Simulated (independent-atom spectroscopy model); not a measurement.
**X-ray reflectivity of IrO₂ / GaAs**

Model calculation of the specular X-ray reflectivity by Parratt recursion with Névot-Croce roughness and Henke factors; no beam divergence or background; θ is the grazing angle of incidence, not 2θ. Photon energy 6930.3 eV; layers from the top.

```csv
layer,density (g/cm³),thickness (nm),roughness of its top (nm)
IrO₂,10.88,50.4,0.72
GaAs,5.32,substrate,0.76
```

(θ (°), log₁₀ R): (0.070, -0.01), (0.090, -0.02), (0.110, -0.02), (0.130, -0.02), (0.150, -0.03), (0.170, -0.03), (0.190, -0.04), (0.210, -0.04), (0.230, -0.05), (0.250, -0.05), (0.270, -0.06), (0.290, -0.06), (0.310, -0.07), (0.330, -0.08), (0.350, -0.09), (0.370, -0.10), (0.390, -0.11), (0.410, -0.13), (0.430, -0.15), (0.450, -0.18), (0.470, -0.24), (0.490, -0.34), (0.510, -0.51), (0.530, -0.71), (0.550, -0.84), (0.570, -1.00), (0.590, -1.15), (0.610, -1.17), (0.630, -1.36), (0.650, -1.48), (0.670, -1.43), (0.690, -1.57), (0.710, -1.80), (0.730, -1.74), (0.750, -1.71), (0.770, -1.92), (0.790, -2.12), (0.810, -1.99), (0.830, -1.96), (0.850, -2.18), (0.870, -2.40), (0.890, -2.26), (0.910, -2.19), (0.930, -2.36), (0.950, -2.64), (0.970, -2.57), (0.990, -2.42), (1.010, -2.50), (1.030, -2.79), (1.050, -2.90), (1.070, -2.69), (1.090, -2.65), (1.110, -2.86), (1.130, -3.16), (1.150, -3.03), (1.170, -2.86), (1.190, -2.93), (1.210, -3.22), (1.230, -3.39), (1.250, -3.16)

The reflectivity stays below one half from 0.49° on. Away from its ends the grid shows 8 minima deeper than 0.02 in log₁₀ R, and log₁₀ R is -3.2 at 1.25°.
